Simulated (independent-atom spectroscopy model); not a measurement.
# X-ray reflectivity of TaN / SiC

Calculated: specular X-ray reflectivity by Parratt recursion with Névot-Croce roughness and Henke factors; no beam divergence or background; θ is the grazing angle of incidence, not 2θ. Photon energy 6930.3 eV; layers from the top.

| layer | density (g/cm³) | thickness (nm) | roughness of its top (nm) |
| --- | --- | --- | --- |
| TaN | 12.26 | 6.4 | 0.48 |
| SiC | 3.21 | substrate | 0.3 |

```csv
θ (°),log₁₀ R
0.1,-0.02
0.15,-0.03
0.2,-0.04
0.25,-0.05
0.3,-0.07
0.35,-0.14
0.4,-0.21
0.45,-0.29
0.5,-0.39
0.55,-0.52
0.6,-0.67
0.65,-0.86
0.7,-1.08
0.75,-1.34
0.8,-1.66
0.85,-2.07
0.9,-2.59
0.95,-3.17
1,-3.03
1.05,-2.70
1.1,-2.52
1.15,-2.42
1.2,-2.40
1.25,-2.42
1.3,-2.47
1.35,-2.57
1.4,-2.70
1.45,-2.87
1.5,-3.10
1.55,-3.40
1.6,-3.82
1.65,-4.51
1.7,-5.14
1.75,-4.34
1.8,-3.94
1.85,-3.73
1.9,-3.61
1.95,-3.56
2,-3.55
2.05,-3.58
```

The reflectivity stays below one half from 0.5° on. Away from its ends the grid shows 2 minima deeper than 0.02 in log₁₀ R, and log₁₀ R is -3.6 at 2.05°.
